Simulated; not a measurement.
SrTiO$_{3}$ in space group I4/mcm (No. 140; Sr on 4b, Ti on 4c, O on 8h, O on 4a) is relaxed with PBEsol in a plane-wave PAW code. What lattice parameters of the conventional cell result?

a = 5.488 Å, c = 7.809 Å.

Give the free coordinates with the occupied sites.

In one choice of origin and axes:

```tsv
atom	site	symmetry	x	y	z
Sr	4b	-42m	0.0000	0.5000	0.2500
Ti	4c	4/m..	0.0000	0.0000	0.0000
O	8h	m.2m	0.2254	0.2746	0.0000
O	4a	422	0.0000	0.0000	0.2500
```

Is it a metal or does it have a gap at this level?

A gap of 1.97 eV.

The first step of the workflow began from a Materials Project structure, measured or hypothetical; the Crystallography Open Database files this formula in space group No. 140, but the cells were not matched. It is not the phase usual at ambient conditions (space group No. 221). Symmetry was held in the PBEsol relaxation. At this level the phase is dynamically unstable (imaginary phonons). No spin polarisation was allowed. Scalar-relativistic: spin–orbit coupling is off unless named, which matters more the heavier the elements.

Potentials: the earlier of the program's two PAW sets. The files were generated under PBE; for other functionals the program regenerates the frozen cores, and for LDA and PBEsol the local potential too.
